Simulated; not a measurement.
CeSi2Os2:
```xyz
5
Lattice="-2.1018 2.1018 4.8780 2.1018 -2.1018 4.8780 2.1018 2.1018 -4.8780" Properties=species:S:1:pos:R:3 pbc="T T T"
Ce     0.0000     0.0000     0.0000
Si     0.0000     0.0000     6.1748
Si     0.0000     0.0000     3.5811
Os     0.0000     2.1018     2.4390
Os     2.1018     0.0000     2.4390
```
The run started spin-polarised and ended ferromagnetic, with 0.99 μB per cell.

Relaxed with r²SCAN.

Task: Which orbitals make up the states near the Fermi level in DFT-r²SCAN with PAW potentials?

Result: Within 0.5 eV of the Fermi level: Ce 4f 37 %, Os 5d 30 %, Ce 5d 15 %, Si 3p 9 %. Projections are on Löwdin-orthogonalised atomic valence shells; empty p or d shells of many metals are not among them.

Task: Tabulate the density of states.

Result: States/eV per cell of 5 atoms, in 0.25 eV bins, energy from the Fermi level.

| E (eV) | total | Os 5d | Ce 4f | Si 3p |
|---|---|---|---|---|
| -7.85 | 0.76 | 0.18 | 0.00 | 0.08 |
| -7.60 | 0.42 | 0.10 | 0.00 | 0.04 |
| -7.35 | 0.00 | 0.00 | 0.00 | 0.00 |
| -7.10 | 0.00 | 0.00 | 0.00 | 0.00 |
| -6.85 | 0.00 | 0.00 | 0.00 | 0.00 |
| -6.60 | 0.05 | 0.01 | 0.00 | 0.02 |
| -6.35 | 0.91 | 0.29 | 0.00 | 0.33 |
| -6.10 | 1.74 | 0.57 | 0.01 | 0.66 |
| -5.85 | 1.97 | 0.68 | 0.01 | 0.77 |
| -5.60 | 2.27 | 0.79 | 0.01 | 0.91 |
| -5.35 | 2.20 | 0.77 | 0.01 | 0.89 |
| -5.10 | 1.91 | 0.65 | 0.01 | 0.79 |
| -4.85 | 2.60 | 1.19 | 0.02 | 0.92 |
| -4.60 | 3.15 | 1.69 | 0.01 | 0.99 |
| -4.35 | 3.99 | 2.11 | 0.02 | 1.29 |
| -4.10 | 4.09 | 2.28 | 0.02 | 1.18 |
| -3.85 | 3.67 | 2.07 | 0.02 | 1.06 |
| -3.60 | 5.18 | 3.01 | 0.04 | 1.44 |
| -3.35 | 6.29 | 3.75 | 0.06 | 1.65 |
| -3.10 | 5.54 | 3.19 | 0.06 | 1.42 |
| -2.85 | 2.95 | 1.61 | 0.04 | 0.86 |
| -2.60 | 2.78 | 1.76 | 0.04 | 0.57 |
| -2.35 | 4.37 | 3.06 | 0.06 | 0.64 |
| -2.10 | 4.60 | 3.18 | 0.07 | 0.60 |
| -1.85 | 5.33 | 3.73 | 0.10 | 0.63 |
| -1.60 | 5.38 | 3.95 | 0.11 | 0.51 |
| -1.35 | 5.07 | 3.72 | 0.18 | 0.50 |
| -1.10 | 4.02 | 2.81 | 0.16 | 0.45 |
| -0.85 | 4.59 | 3.30 | 0.23 | 0.43 |
| -0.60 | 2.95 | 1.84 | 0.21 | 0.28 |
| -0.35 | 3.95 | 1.63 | 0.90 | 0.38 |
| -0.10 | 4.89 | 1.35 | 2.06 | 0.43 |
| 0.15 | 2.62 | 0.68 | 1.04 | 0.24 |
| 0.40 | 2.76 | 0.53 | 1.46 | 0.20 |
| 0.65 | 6.79 | 0.67 | 5.35 | 0.22 |
| 0.90 | 6.04 | 0.54 | 4.72 | 0.20 |
| 1.15 | 7.40 | 0.68 | 5.68 | 0.25 |
| 1.40 | 24.43 | 1.15 | 22.10 | 0.34 |
| 1.65 | 7.84 | 0.67 | 6.26 | 0.20 |
| 1.90 | 1.98 | 0.54 | 0.54 | 0.19 |
| 2.15 | 3.41 | 0.72 | 1.71 | 0.23 |
| 2.40 | 3.96 | 1.58 | 1.19 | 0.34 |
| 2.65 | 5.78 | 3.30 | 0.38 | 0.68 |
| 2.90 | 2.94 | 1.03 | 0.20 | 0.36 |

Space group I4/mmm. The first step of the workflow began from a Materials Project structure, measured or hypothetical; the Crystallography Open Database copy checked does not list it. Its standing as an ambient phase is unchecked. The cell was relaxed with r²SCAN under the symmetry of its start; whether a distortion lowers the energy is not shown. The final state is ferromagnetic, the only order run, not a proven ground state. Caveat: open 4f shells can settle in a state that is not the lowest. Other orbital occupations within this spin state were not tried. No Hubbard U is applied. Scalar-relativistic: spin–orbit coupling is off unless named, which matters more the heavier the elements.

Potentials: the later of the program's two PAW sets.
